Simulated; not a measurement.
ZrO2 (P4_2/nmc), relaxed with LDA (plane waves, PAW): a = b = 3.558 Å, c = 5.113 Å, α = β = γ = 90.00°.

```
Item                             Value
-------------------------------  -----
gap (eV)                          3.99
ΔH_f (eV/atom)                   -3.61
B₀ by P(V) fit (GPa)               203
electron conductivity mass (mₑ)   0.73
```

**Question.** The same phase is relaxed and computed with PBE in the same code. What are the cell and these values now?

**Answer.** a = b = 3.6208 Å, c = 5.2838 Å, α = β = γ = 90.00°.

- gap (eV): 4.04
- ΔH_f (eV/atom): -3.37
- B₀ by P(V) fit (GPa): 154
- electron conductivity mass (mₑ): 0.81

Not the usual ambient phase: ZrO2, P4_2/nmc (Zr on 2a, O on 4d). All cells were relaxed under the symmetry of their starts (and spin orders); stability against distortions was not tested throughout. Rows with no word on spin ran without spin polarisation. Spin–orbit coupling is left out wherever it is not named.

Potentials: the earlier of the program's two PAW sets. The files were generated under PBE; for other functionals the program regenerates the frozen cores, and for LDA and PBEsol the local potential too.

The program is a plane-wave DFT code.

Formation energies count from the lowest solids of the elements computed at the same level, not from gases.
